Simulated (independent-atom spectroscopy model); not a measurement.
# Ion backscattering of TbFe₆Sn₆

Material: TbFe₆Sn₆, density 8.76 g/cm³ (from a DFT-relaxed cell). Simulated ion backscattering from a thin film (Rutherford cross sections with L'Ecuyer screening, mean atomic weights, no energy loss or resonances); ideal resolution, and atoms about as light as the ion give no peak.

Conditions: 2 MeV ⁴He ions, scattering angle 150°.

```tsv
energy (keV)	assignment	relative intensity	kinematic factor	cross section (b/sr)
1530	Fe	27.0	0.7649	0.993
1763	Sn	100.0	0.8817	3.68
1821	Tb	28.1	0.9103	6.20
```

Question: How do the shares of the listed intensity compare with the atomic fractions?

Answer: Sn: 64.5 % of the intensity, 46.2 % of the atoms; Tb: 18.1 % of the intensity, 7.7 % of the atoms; Fe: 17.4 % of the intensity, 46.2 % of the atoms. The Rutherford cross section grows roughly as Z².
